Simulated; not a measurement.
A distorted cell of HgS (cinnabar type, space group P3_221):

```
CELL_PARAMETERS angstrom
      4.13867     0.00000     0.00000
     -2.06933     3.58419     0.00000
      0.00000     0.00000     9.40786
ATOMIC_POSITIONS crystal
  Hg 0.71009 0.00000 0.66667
  Hg 0.00000 0.71009 0.33333
  Hg 0.28991 0.28991 0.00000
  S  0.49985 0.00000 0.16667
  S  0.14497 0.49985 0.76956
  S  0.50015 0.50015 0.50000
```

Method: PBEsol (plane waves to 420 eV, PAW, scalar-relativistic). k mesh 8×8×3 (Γ-centred), Fermi-Dirac smearing 0.05 eV. The energy includes the smearing's −TS. Stress and pressure are positive under compression. HgS was relaxed with its symmetry unable to fall. Spin-orbit coupling is left out, though Hg is heavy.

### Question
Predict the force on every atom, in eV/Å.

### Answer
| atom | Fx | Fy | Fz |
|---|---|---|---|
| Hg1 | -0.140 | -1.036 | -1.614 |
| Hg2 | -0.173 | -0.099 | 0.207 |
| Hg3 | -0.293 | 0.299 | -0.616 |
| S4 | 0.158 | -0.070 | -0.451 |
| S5 | -0.104 | 1.224 | 3.783 |
| S6 | 0.553 | -0.319 | -1.310 |

### Question
What is the stress tensor (GPa)?

### Answer
```
    2.5      4.1     -2.3
    4.1      7.5      3.1
   -2.3      3.1      3.6
```
The pressure, a third of the trace, is 4.5 GPa.

### Question
In it atom 5 sits (0.600, 0.000, -0.600) Å away from its relaxed site. What is its energy relative to the relaxed cell?

### Answer
1138 meV/cell.

(For displaced atoms, the force is minus the slope of the energy, and its curvature is a force constant, which sets phonon frequencies.)
